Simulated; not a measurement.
SiO2 (rutile, space group No. 136) under volume change, PBEsol (plane waves, PAW), shape and atoms relaxed at each volume.

| V (Å³/atom) | E − E(relaxed) (meV/atom) | P (GPa) | gap on the k-mesh (eV) |
|---|---|---|---|
| 7.147 | 68.6 | 34.09 | 6.66 |
| 7.382 | ? | ? | ? |
| 7.618 | ? | ? | ? |
| 7.853 | 0.0 | 0.00 | 5.36 |
| 8.089 | 5.9 | -7.76 | 4.93 |
| 8.325 | 22.1 | -13.99 | 4.56 |
| 8.560 | 46.3 | -18.76 | 4.24 |

### Question
Some entries are withheld; supply them.

### Answer

- 7.618, E − E(relaxed) (meV/atom): 6.7
- 7.618, P (GPa): 9.42
- 7.618, gap on the k-mesh (eV): 5.84
- 7.382, E − E(relaxed) (meV/atom): 28.6
- 7.382, P (GPa): 20.71
- 7.382, gap on the k-mesh (eV): 6.37

### Question
What does a third-order Birch–Murnaghan fit give for V₀, B₀ and B′?

### Answer
V₀ = 7.85 Å³/atom, B₀ = 279 GPa, B′ = 5.5.

### Question
How does the gap respond to pressure on average, taking a straight-line fit of the gap against ln V over all seven volumes and B₀ from the fit above?

### Answer
dE_g/d ln V ≈ -14.0 eV, so dE_g/dP = −(dE_g/d ln V)/B₀ ≈ 50 meV/GPa (for the gap sampled on this mesh).

Space group P4_2/mnm (rutile). This is a known high-pressure phase of the composition, computed here at zero temperature; only the relaxed cell is at zero pressure. The cell was relaxed with PBEsol under the symmetry of its start; whether a distortion lowers the energy is not shown.

Potentials: the earlier of the program's two PAW sets. The files were generated under PBE; for other functionals the program regenerates the frozen cores, and for LDA and PBEsol the local potential too.
